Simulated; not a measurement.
AcP in the rocksalt structure

The computed numbers are results of r²SCAN, scalar-relativistic (no spin polarisation) in a plane-wave PAW code at 600 eV, Γ-centred 10×10×10 mesh, 0.05 eV Gaussian smearing. The datasets are the program's generated set soft_2.

```
CELL_PARAMETERS angstrom
0.00000 3.15649 3.15649
3.15649 0.00000 3.15649
3.15649 3.15649 0.00000
ATOMIC_POSITIONS crystal
Ac 0.50000 0.50000 0.50000
P 0.00000 0.00000 0.00000
```

This is a trial structure made by placing the elements on a prototype's sites, so it needn't be the stable form.

The cell above was scaled in volume, its shape and atoms being fixed by the lattice's symmetry. Energies are counted from the cell above.

```
V (Å³/atom)  ΔE (meV/atom)  P (GPa)  gap on the mesh (eV)
      30.19           11.7      3.1                  0.31
      30.82            2.8      1.5                  0.35
      31.45            0.0      0.0                  0.39
      32.08            2.6     -1.3                  0.42
      32.71           10.2     -2.5                  0.46
      33.65           29.8     -4.1                  0.51
```

Q: What do the points give for the equilibrium volume, the bulk modulus and its pressure derivative (third-order Birch–Murnaghan)?

A: V0 = 31.45 Å³/atom, B0 = 70 GPa, B0′ = 4.1.

B0·V0 = 69.6 GPa × 31.45 Å³ = 13.66 eV/atom sets the scale: near the minimum ΔE ≈ ½ B0 V0 x², with x = V/V0 − 1, and a pressure of 0.7 GPa squeezes the volume by about 1 %. At the ends of the curve: x = −4.0 % predicts 10.9 meV/atom and the run gives 11.7; x = +7.0 % predicts 33.5 meV/atom and the run gives 29.8. Compression costs more and expansion less than the parabola says, since the crystal stiffens as it shrinks; B0′ measures that.

For elements this heavy, spin–orbit coupling would shift levels and gaps; it isn't included here.

Cost: 6 of the runs behind this (r2SCAN single point; inputs of 2 atoms) took 4.1 to 16 s of wall time each (median 5 s), on 2 threads of Intel Xeon Platinum 8488C (Sapphire Rapids). Launch command: `dft run input.yaml --threads 2 --pin off --max-ram 3072MiB --backend cpu --events-out ev --progress --plain --runs-dir out`. The hosts were shared, so the times are rough. The program was a development build.
